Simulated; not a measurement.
NiGe (Pnma), relaxed with PBE (plane waves, PAW): a = 5.378 Å, b = 3.497 Å, c = 5.840 Å, α = 90.00°, β = 90.00°, γ = 90.00°.

| Property | Result |
|---|---|
| ΔH_f (eV/atom) | -0.30 |
| B₀ by P(V) fit (GPa) | 131 |

Q: The same phase is relaxed and computed with r²SCAN in the same code. What are the cell and these values now?

A: a = 5.276 Å, b = 3.468 Å, c = 5.817 Å, α = β = γ = 90.00°.

* **ΔH_f (eV/atom)**: -0.26
* **B₀ by P(V) fit (GPa)**: 146

All cells were relaxed under the symmetry of their starts (and spin orders); stability against distortions was not tested throughout. Named crystals with no word on spin ran without spin polarisation. Spin–orbit coupling is left out wherever it is not named.

Potentials: the earlier of the program's two PAW sets. The files were generated under PBE; for other functionals the program regenerates the frozen cores, and for LDA and PBEsol the local potential too.

The program is a plane-wave DFT code.

Formation energies count from the lowest solids of the elements computed at the same level, not from gases.
